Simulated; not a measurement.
## Trial inputs on VCrC$_{2}$

All trials start from this input:

```yaml
crystal:
  lattice:
    - [1.4606320425, 0.8432963029, 4.7393853233]
    - [-1.4606320425, 0.8432963029, 4.7393853233]
    - [0.0, -1.6865926058, 4.7393853233]
  atoms:
    - { symbol: V, position: [0.0, 0.0, 0.0], spin: 2.0 }
    - { symbol: Cr, position: [0.5, 0.5, 0.5], spin: 3.0 }
    - { symbol: C, position: [0.751241, 0.751241, 0.751241] }
    - { symbol: C, position: [0.248759, 0.248759, 0.248759] }
basis:
  ecutwfc: 420
kpoints:
  mp_grid: { grid: [6, 6, 6] }
hamiltonian:
  xc: pbe
scf:
  occupations: { method: gaussian, width: 0.1 }
  lower_state_search: "off"
output:
  forces: true
  stress: true
  eigenvalues: true
  populations: true
magnetization:
  spin_polarized: true
```

Command:

```bash
dft run input.yaml --threads 1 --pin off --max-ram 1331MiB --backend cpu --events-out ev --progress --plain --runs-dir out
```

The run converges in 27 SCF iterations on 32 irreducible k-points: pressure -1.61 GPa, largest force 0.058 eV/Å, no gap, cell moment 0.66 μB.

These settings were drawn at random to show what each does; none of the numbers is a converged property of the crystal. Each trial's input is given as a difference from the reference's; energies are extrapolated to zero smearing where there is one, and pressure is positive in compression. Charged cells sit in a uniform background, and their pressures hang on that convention.

Trial 1:

```diff
 crystal:
   atoms:
-    - { symbol: V, position: [0.0, 0.0, 0.0], spin: 2.0 }
-    - { symbol: Cr, position: [0.5, 0.5, 0.5], spin: 3.0 }
+    - { symbol: V, position: [0.0, 0.0, 0.0] }
+    - { symbol: Cr, position: [0.5, 0.5, 0.5], spin: 0.74 }
 basis:
-  ecutwfc: 420
+  ecutwfc: "47 Ry"
+  xc_grid: 4
 kpoints:
-  mp_grid: { grid: [6, 6, 6] }
+  mp_grid: { grid: [7, 1, 1] }
 scf:
-  occupations: { method: gaussian, width: 0.1 }
+  occupations: { method: tetrahedron }
+  mixing: { ndim: 12 }
+  initial_density: { chi_scale: 0, normalization: atom }
+  max_iter: 96
```

How does this run end?

The run converges in 19 SCF iterations on 4 irreducible k-points: energy 604 meV per atom above the reference, pressure 11.93 GPa, largest force 0.204 eV/Å, gap on the sampled k-points 0.27 eV (the reference is a metal, so it comes from the sampling or the changed settings), cell moment 1.00 μB. It warns that the printed bands weren't solved further after the SCF; that the state wasn't tested for a lower one; that the mesh lowers the symmetry; that forces and stress under tetrahedra may miss the energy's slope.

Trial 2:

```diff
 crystal:
   atoms:
-    - { symbol: V, position: [0.0, 0.0, 0.0], spin: 2.0 }
-    - { symbol: Cr, position: [0.5, 0.5, 0.5], spin: 3.0 }
+    - { symbol: V, position: [0.0, 0.0, 0.0], spin: 5.0 }
+    - { symbol: Cr, position: [0.5, 0.5, 0.5], spin: 5.0 }
-basis:
-  ecutwfc: 420
+basis: {}
 kpoints:
-  mp_grid: { grid: [6, 6, 6] }
+  mp_grid: { grid: [3, 3, 3] }
 hamiltonian:
+  dispersion: rvv10
 scf:
-  occupations: { method: gaussian, width: 0.1 }
+  occupations: { method: cold, width: 0.11 }
+  max_iter: 59
```

How does this run end?

The program refuses the input:

```text
Error: inconsistent input (hamiltonian.dispersion, hamiltonian.xc): `dispersion: rvv10` has no transferable b for PBE exchange — Sabatini et al. (2013) fitted b=6.3 to rPW86, and the PBE refits of Peng & Perdew (2017) are task-dependent (b=6.6 S22 / b=10.0 layered). Use `xc: {exchange: rpw86 …
```

Next try, with these keys changed back:

```diff
 hamiltonian:
-  dispersion: rvv10
```

The run converges in 17 SCF iterations on 6 irreducible k-points: energy 19.2 meV per atom above the reference, pressure 2.13 GPa, largest force 0.122 eV/Å, no gap, cell moment 1.21 μB. It warns that the state wasn't tested for a lower one.

Trial 3 (origin moved):

```diff
 crystal:
   atoms:
-    - { symbol: V, position: [0.0, 0.0, 0.0], spin: 2.0 }
-    - { symbol: Cr, position: [0.5, 0.5, 0.5], spin: 3.0 }
-    - { symbol: C, position: [0.751241, 0.751241, 0.751241] }
-    - { symbol: C, position: [0.248759, 0.248759, 0.248759] }
+    - { symbol: V, position: [0.161, 0.599, 0.423] }
+    - { symbol: Cr, position: [0.661, 1.099, 0.923], spin: 0.74 }
+    - { symbol: C, position: [0.912241, 1.350241, 1.174241] }
+    - { symbol: C, position: [0.409759, 0.847759, 0.671759] }
```

How does this run end?

The run converges in 23 SCF iterations on 32 irreducible k-points: the reference's energy to 0.01 meV per atom, pressure -1.61 GPa, largest force 0.058 eV/Å, no gap, cell moment 0.66 μB.

Trial 4:

```diff
 crystal:
   atoms:
-    - { symbol: V, position: [0.0, 0.0, 0.0], spin: 2.0 }
-    - { symbol: Cr, position: [0.5, 0.5, 0.5], spin: 3.0 }
+    - { symbol: V, position: [0.0, 0.0, 0.0] }
+    - { symbol: Cr, position: [0.5, 0.5, 0.5], spin: 0.74 }
+total_charge: 0.25
 basis:
+  xc_grid: 4
 kpoints:
-  mp_grid: { grid: [6, 6, 6] }
+  mp_grid: { grid: [2, 1, 3] }
 hamiltonian:
+  dispersion: d3bj
 scf:
-  occupations: { method: gaussian, width: 0.1 }
+  occupations: { method: cold, width: 0.14 }
+  convergence: { dr2_threshold: "1e-11 eV" }
```

How does this run end?

The run converges in 34 SCF iterations on 4 irreducible k-points: pressure 3.27 GPa (with the neutralising background of the charged cell), largest force 0.239 eV/Å, no gap, cell moment 0.07 μB. It warns that the starting moments were lost; that the state wasn't tested for a lower one; that the mesh lowers the symmetry.

Trial 5:

```diff
 crystal:
   atoms:
-    - { symbol: V, position: [0.0, 0.0, 0.0], spin: 2.0 }
-    - { symbol: Cr, position: [0.5, 0.5, 0.5], spin: 3.0 }
+    - { symbol: V, position: [0.0, 0.0, 0.0] }
+    - { symbol: Cr, position: [0.5, 0.5, 0.5], spin: 0.74 }
-basis:
-  ecutwfc: 420
+basis: {}
 kpoints:
-  mp_grid: { grid: [6, 6, 6] }
+  mp_grid: { grid: [3, 3, 3] }
+  band_path: { path: [VBM, CBM], npoints: 5 }
```

How does this run end?

The run converges in 17 SCF iterations on 6 irreducible k-points: energy 19.5 meV per atom above the reference, pressure 2.25 GPa, largest force 0.108 eV/Å, no gap, cell moment 1.23 μB.

Trial 6:

```diff
 crystal:
   atoms:
-    - { symbol: V, position: [0.0, 0.0, 0.0], spin: 2.0 }
-    - { symbol: Cr, position: [0.5, 0.5, 0.5], spin: 3.0 }
+    - { symbol: V, position: [0.0, 0.0, 0.0] }
+    - { symbol: Cr, position: [0.5, 0.5, 0.5], spin: 0.74 }
 kpoints:
-  mp_grid: { grid: [6, 6, 6] }
+  mp_grid: { grid: [1, 2, 6] }
 scf:
+  mixing: { ndim: 3, preconditioner: kerker_dos }
+  max_iter: 30
+  convergence: { dr2_threshold: "1e-6 eV" }
```

How does this run end?

The run converges in 22 SCF iterations on 8 irreducible k-points: energy 161 meV per atom above the reference, pressure 3.01 GPa, largest force 0.136 eV/Å, no gap, cell moment 0.17 μB. It warns that the SCF threshold is loose for the forces; that the SCF threshold is loose for the stress; that the mesh lowers the symmetry.

Trial 7:

```diff
 crystal:
   atoms:
-    - { symbol: V, position: [0.0, 0.0, 0.0], spin: 2.0 }
-    - { symbol: Cr, position: [0.5, 0.5, 0.5], spin: 3.0 }
+    - { symbol: V, position: [0.0, 0.0, 0.0] }
+    - { symbol: Cr, position: [0.5, 0.5, 0.5], spin: 0.74 }
 basis:
-  ecutwfc: 420
+  ecutwfc: 400
```

How does this run end?

The run converges in 23 SCF iterations on 32 irreducible k-points: energy 2.16 meV per atom above the reference, pressure -1.56 GPa, largest force 0.058 eV/Å, no gap, cell moment 0.66 μB. It warns that the cutoff lies under the recommended one, 420 eV for these potentials.

Trial 8:

```diff
 crystal:
   atoms:
-    - { symbol: V, position: [0.0, 0.0, 0.0], spin: 2.0 }
-    - { symbol: Cr, position: [0.5, 0.5, 0.5], spin: 3.0 }
+    - { symbol: V, position: [0.0, 0.0, 0.0] }
+    - { symbol: Cr, position: [0.5, 0.5, 0.5], spin: 0.74 }
 kpoints:
-  mp_grid: { grid: [6, 6, 6] }
+  mp_grid: { kspacing: 1.1 }
 hamiltonian:
-  xc: pbe
+  xc: pbesol
 scf:
-  occupations: { method: gaussian, width: 0.1 }
+  occupations: { method: methfessel_paxton, width: 0.049 }
+  n_extra_bands: 20
+  mixing: { algorithm: msr1, preconditioner: none }
+  initial_density: { chi_scale: 0, normalization: atom }
+  max_iter: 76
```

How does this run end?

The run converges in 24 SCF iterations on 6 irreducible k-points: pressure -6.92 GPa, largest force 0.168 eV/Å, no gap, cell moment 1.22 μB. It warns that the state wasn't tested for a lower one.

Trial 9:

```diff
 crystal:
   atoms:
-    - { symbol: V, position: [0.0, 0.0, 0.0], spin: 2.0 }
-    - { symbol: Cr, position: [0.5, 0.5, 0.5], spin: 3.0 }
+    - { symbol: V, position: [0.0, 0.0, 0.0] }
+    - { symbol: Cr, position: [0.5, 0.5, 0.5], spin: 0.74 }
 kpoints:
-  mp_grid: { grid: [6, 6, 6] }
+  mp_grid: { kspacing: 1.4 }
 hamiltonian:
-  xc: pbe
+  xc: rpbe
 scf:
+  eigensolver: { mixed_precision: false }
+  max_iter: 54
```

What does the program give?

The run converges in 22 SCF iterations on 4 irreducible k-points: pressure 12.49 GPa, largest force 0.371 eV/Å, no gap, cell moment -0.50 μB. Forces of RPBE on these PAW sets can be off by 10 %.

Trial 10:

```diff
 crystal:
   atoms:
-    - { symbol: V, position: [0.0, 0.0, 0.0], spin: 2.0 }
-    - { symbol: Cr, position: [0.5, 0.5, 0.5], spin: 3.0 }
+    - { symbol: V, position: [0.0, 0.0, 0.0] }
+    - { symbol: Cr, position: [0.5, 0.5, 0.5], spin: 0.74 }
 basis:
-  ecutwfc: 420
+  ecutwfc: 500
 kpoints:
-  mp_grid: { grid: [6, 6, 6] }
+  mp_grid: { grid: [3, 3, 3] }
 hamiltonian:
-  xc: pbe
+  xc: r2scan
 scf:
-  occupations: { method: gaussian, width: 0.1 }
+  occupations: { method: tetrahedron_uncorrected }
```

How does this run end?

The run converges in 21 SCF iterations on 6 irreducible k-points: pressure 5.12 GPa, largest force 0.231 eV/Å, no gap, cell moment 1.33 μB. It warns that the printed bands weren't solved further after the SCF; that the state wasn't tested for a lower one.

Wall times with 4 atoms in the input, where recorded: RPBE single point, 4.3 s; PBEsol single point, 6 s; PBE+D3(BJ) single point, 7.3 s; PBE single point (7 runs), 4.4 to 31 s each; r2SCAN single point, 15 s. They ran on one thread (processor not recorded). The times give a sense of scale, and aren't a controlled comparison. The program was a development build.
